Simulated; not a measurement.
HfN₄Si₂:
```xyz
7
Lattice="3.0454 0.0000 0.0000 -1.5227 2.6374 0.0000 0.0000 0.0000 40.0000" Properties=species:S:1:pos:R:3 pbc="T T F"
N      0.0000     1.7582    16.5457
Si     1.5227     0.8791    17.0234
N      1.5227     0.8791    18.7748
Hf     0.0000     0.0000    20.0000
N      0.0000     1.7582    21.2252
Si     0.0000     1.7582    22.9766
N      1.5227     0.8791    23.4543
```
The layer is periodic in x and y and isolated along z.

Relaxed with PBE. Special points in fractions of this cell's reciprocal vectors: Γ (0.000, 0.000, 0.000); M (0.500, 0.000, 0.000); K (0.333, 0.333, 0.000).

Question: List the band energies nearest the valence-band maximum at these points for plane-wave PAW PBE.

Answer: In eV from the valence-band maximum; about four levels below and three above (degenerate sets whole), none deeper than 8.9 eV; points with the same levels are listed once.

```
k                    below                above
-  -----------------------  -------------------
Γ    -2.34 -1.31 0.00 0.00  2.87 3.80 3.95 3.95
M  -2.47 -1.48 -0.59 -0.57       1.11 3.41 3.98
K  -3.32 -1.51 -1.02 -1.02       4.75 4.75 4.75
```

Space group P-3m1 (MA2Z4 (octahedral core, outer Z over the far inner Z)-type). The layer was typed in or built on a layer type; whether it exists free-standing was not checked. Symmetry was held in the PBE relaxation; whether a distortion lowers the energy is not shown. The run is not spin-polarised. Spin–orbit coupling is left out wherever it is not named.

Potentials: the later of the program's two PAW sets.
